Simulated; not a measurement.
Input and command of a calculation (plane waves; scalar-relativistic PAW potentials unless the input names others):

```yaml
crystal:
  lattice:
    - [4.8188584256, 0.0, 0.0]
    - [-2.4094292128, 4.1732538138, 0.0]
    - [0.0, 0.0, 5.6064499491]
  atoms:
    - { symbol: Na, position: [0.0, 0.0, 0.5] }
    - { symbol: Cd, position: [0.3333333333, 0.6666666667, 0.0] }
    - { symbol: Cd, position: [0.6666666667, 0.3333333333, 0.0] }
    - { symbol: Rh, position: [0.0, 0.0, 0.0] }
basis:
  ecutwfc: 420
kpoints:
  mp_grid: { grid: [12, 12, 8] }
hamiltonian:
  xc: pbe
scf:
  occupations: { method: gaussian, width: 0.1 }
  NELM: 60
  max_iter: 75
output:
  forces: true
  eigenvalues: true
  stress: true
```

```bash
dft run input.yaml --threads 1 --pin off --max-ram 2560MiB --backend cpu --events-out ev --progress --plain --runs-dir out
```

Q: What is wrong with this input?

A: The program refuses it, because of a keyword of another program (scf.NELM: not typed → 60). Without that key it is accepted.

Abridged log:
```
Error: YAML parse error: error: line 19 column 3: unknown field `NELM`, expected one of max_iter, algorithm, n_extra_bands, self_checks, convergence, lower_state_search, omitted_lower_state_checks, lower_solution_reach, mixing, occupations, eigensolver, initial_density, exx
  --> <input>:19:3
   |
17 | scf:
18 |   occupations: { method: gaussian, width: 0.1 }
19 |   NELM: 60
   |   ^ unknown field `NELM`, expected one of max_iter, algorithm, n_extra_bands, self_checks, convergence, lower_state_search, omitted_lower_state_checks, lower_solution_reach, mixing, occupations, eigensolver, initial_density, exx
20 |   max_iter: 75
21 | output:
   |
```